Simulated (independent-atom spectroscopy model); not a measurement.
K₂TiCl₆: electron backscattering and penetration

Material: K₂TiCl₆, density 2.397 g/cm³ (from a cell in the Crystallography Open Database). Monte Carlo simulation with 6000 electron tracks, free-atom Dirac elastic cross sections and the Joy-Luo stopping power; no straggling, secondaries or channelling.

Beam tilt 60° from the normal.

```
beam (keV)  backscatter coefficient  mean exit energy / beam energy  depth holding 99 % of tracks (nm)  median deposition depth (nm)  radius holding 90 % of exits (nm)
         2                     0.43                            0.71                                 77                            18                                 52
        15                     0.44                            0.74                               2000                           540                               1400
        20                     0.44                            0.75                               3300                           900                               2300
```

Run: 1.2 s of CPU time on 1 thread of Intel(R) Xeon(R) Processor @ 2.60GHz (shared host), peak memory 0.87 GiB.
